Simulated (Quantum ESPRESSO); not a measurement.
Electric field gradients in K2TiF6 (changed cell)

```yaml
crystal:
  lattice:
    - [5.62821, 0.00000, 0.00000]
    - [-2.81410, 4.87417, 0.00000]
    - [0.00000, 0.00000, 4.68196]
  atoms:
    - { symbol: K, position: [0.33333, 0.66667, 0.69718] }
    - { symbol: K, position: [0.66667, 0.33333, 0.30282] }
    - { symbol: Ti, position: [0.00000, 0.00000, 0.00000] }
    - { symbol: F, position: [0.31967, 0.15984, 0.77422] }
    - { symbol: F, position: [0.68033, 0.84016, 0.22578] }
    - { symbol: F, position: [0.84016, 0.15984, 0.77422] }
    - { symbol: F, position: [0.15984, 0.84016, 0.22578] }
    - { symbol: F, position: [0.84016, 0.68033, 0.77422] }
    - { symbol: F, position: [0.15984, 0.31967, 0.22578] }
```
The cell was made here from a computed Materials Project entry: strained by +2 % along the unique axis and by -1 % across it, atoms relaxed (PBE without dispersion, pw.x of a modified build of Quantum ESPRESSO, symmetry kept). The parent is K2TiF6 in P-3m1; whether this form has been observed was not checked. Stability against distortions was not tested. The run has no spin polarisation.

Computed: field gradients by a PBE PAW density (pw.x of Quantum ESPRESSO, JTH datasets) with the all-electron reconstruction of Petrilli and co-workers, 22.5 Ha, k-mesh 5×5×5 through Γ.

```
site                        site symmetry  Vzz (a.u.)   η_Q       ∣C_Q∣ (MHz)
--------------------------  -------------  ----------  ----  ----------------
K (atoms 1, 2)                         3m  under 0.02     –  under 0.27 (³⁹K)
Ti (atom 3)                           -3m       0.102  0.00       7.21 (⁴⁷Ti)
F (atoms 4, 5, 6, 7, 8, 9)              m       0.443  0.27                 –
```

Quadrupole moments taken as inputs (sizes, barn, from the tables of PySCF and pymatgen): ³⁹K 0.0585, ⁴⁷Ti 0.302.

Principal values are ordered |Vxx| ≤ |Vyy| ≤ |Vzz|, η = (Vxx − Vyy)/Vzz, and C_Q = eQVzz/h is given by its size. Cores are frozen. Against all-electron runs on small test molecules, this scheme's |Vzz| missed by −6 to +4 % (−29 % in KF) on F. Ti had no test against all-electron runs. The structure is static (0 K, no zero-point motion).
